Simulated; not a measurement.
### Question
SiF4 in space group I-43m (No. 217; Si on 2a, F on 8c) is relaxed with the unnamed program at the PBE level (PAW). What lattice parameters of the conventional cell result?

### Answer
a = 5.801 Å.

### Question
Give the free coordinates with the occupied sites.

### Answer
In one choice of origin and axes:

```
atom  site  symmetry       x       y       z
----  ----  --------  ------  ------  ------
Si      2a      -43m  0.0000  0.0000  0.0000
F       8c       .3m  0.1570  0.1570  0.1570
```

### Question
Is it a metal or does it have a gap at this level?

### Answer
A gap of 7.82 eV, indirect.

The first step of the workflow began from a Materials Project structure, measured or hypothetical; the Crystallography Open Database files this formula in space group No. 217, but the cells were not matched. The PBE relaxation kept the symmetry of its start; its stability against distortions is not shown here. The substance is a gas or liquid at ambient conditions. A crystal of weakly bound molecules computed without a dispersion correction: the cell and the soft elastic constants depend strongly on that.

Potentials: the later of the program's two PAW sets.
